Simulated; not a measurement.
MgO (rock salt, Fm-3m) under volume change, PBE in a plane-wave PAW code, scaled uniformly.

| V (Å³/atom) | E − E(relaxed) (meV/atom) | P (GPa) | gap on the k-mesh (eV) |
|---|---|---|---|
| 8.757 | 42.4 | 17.04 | 5.40 |
| 9.045 | 17.8 | 10.45 | 5.06 |
| 9.334 | 4.2 | 4.81 | 4.75 |
| 9.623 | 0.0 | -0.02 | 4.46 |
| 9.911 | 3.8 | -4.16 | 4.19 |
| 10.200 | 14.6 | -7.72 | 3.94 |
| 10.489 | 31.3 | -10.77 | 3.70 |

### Question
What does a third-order Birch–Murnaghan fit give for V₀, B₀ and B′?

### Answer
V₀ = 9.62 Å³/atom, B₀ = 149 GPa, B′ = 4.1.

### Question
How does the gap respond to pressure near equilibrium?

### Answer
dE_g/d ln V ≈ -9.3 eV, so dE_g/dP = −(dE_g/d ln V)/B₀ ≈ 63 meV/GPa (for the gap sampled on this mesh).

The PBE relaxation kept the symmetry of its start; phonons on a q-mesh show no instability.

Potentials: the later of the program's two PAW sets.
